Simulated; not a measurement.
TiB2 (P6/mmm), relaxed with r²SCAN (plane waves, PAW): a = b = 3.0245 Å, c = 3.2234 Å, α = β = 90.00°, γ = 120.00°.

- ΔH_f (eV/atom) = -1.12
- B₀ by P(V) fit (GPa) = 257

Question: The same phase is relaxed and computed with PBE in the same code. What are the cell and these values now?

Answer: a = b = 3.0319 Å, c = 3.2247 Å, α = β = 90.00°, γ = 120.00°.

- ΔH_f (eV/atom) = -1.06
- B₀ by P(V) fit (GPa) = 250

All cells were relaxed under the symmetry of their starts (and spin orders); stability against distortions was not tested throughout. Rows with no word on spin ran without spin polarisation.

Potentials: the later of the program's two PAW sets.

The program is a plane-wave DFT code.

Formation energies count from the lowest solids of the elements computed at the same level, not from gases.
